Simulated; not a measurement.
Ge$_{3}$H:
```yaml
crystal:
  lattice:
    - [3.99794, 0.00000, 0.00000]
    - [-1.99897, 3.46232, 0.00000]
    - [0.00000, 0.00000, 47.00000]
  atoms:
    - { symbol: Ge, position: [0.00000, 0.00000, 0.42277] }
    - { symbol: Ge, position: [0.33333, 0.66667, 0.43940] }
    - { symbol: Ge, position: [0.33333, 0.66667, 0.49131] }
    - { symbol: Ge, position: [0.66667, 0.33333, 0.50869] }
    - { symbol: Ge, position: [0.66667, 0.33333, 0.56060] }
    - { symbol: Ge, position: [0.00000, 0.00000, 0.57723] }
    - { symbol: H, position: [0.00000, 0.00000, 0.39000] }
    - { symbol: H, position: [0.00000, 0.00000, 0.61000] }
```
Free-standing layer in the xy plane with vacuum along z and no interaction between images.

Relaxed with r²SCAN+D4.

### Question
Tabulate the total density of states from DFT-r²SCAN+D4 with PAW potentials.

### Answer
States/eV per cell of 8 atoms, means over 0.25 eV bins, energy of the bin centre from the valence-band maximum.

```csv
E (eV),total
-7.85,3.17
-7.60,2.65
-7.35,3.41
-7.10,1.40
-6.85,1.24
-6.60,1.23
-6.35,1.45
-6.10,1.36
-5.85,0.41
-5.60,0.39
-5.35,0.37
-5.10,0.35
-4.85,0.35
-4.60,0.62
-4.35,4.96
-4.10,6.72
-3.85,2.71
-3.60,2.19
-3.35,3.06
-3.10,4.94
-2.85,4.81
-2.60,4.31
-2.35,3.29
-2.10,4.36
-1.85,4.09
-1.60,3.75
-1.35,3.16
-1.10,2.06
-0.85,1.08
-0.60,0.71
-0.35,0.39
-0.10,0.27
0.15,0.00
0.40,0.00
0.65,0.00
0.90,0.02
1.15,0.07
1.40,0.59
1.65,1.79
1.90,2.62
2.15,4.42
2.40,5.01
2.65,4.76
2.90,3.79
3.15,3.42
3.40,4.32
3.65,1.56
3.90,2.21
4.15,6.97
4.40,5.91
```

Space group P-3m1 (diamond (111) sheet of 3 bilayers). The layer was typed in or built on a layer type; whether it exists free-standing was not checked. The r²SCAN+D4 relaxation kept the symmetry of its start; whether a distortion lowers the energy is not shown. Scalar-relativistic: spin–orbit coupling is off unless named, which matters more the heavier the elements.

Potentials: the later of the program's two PAW sets.
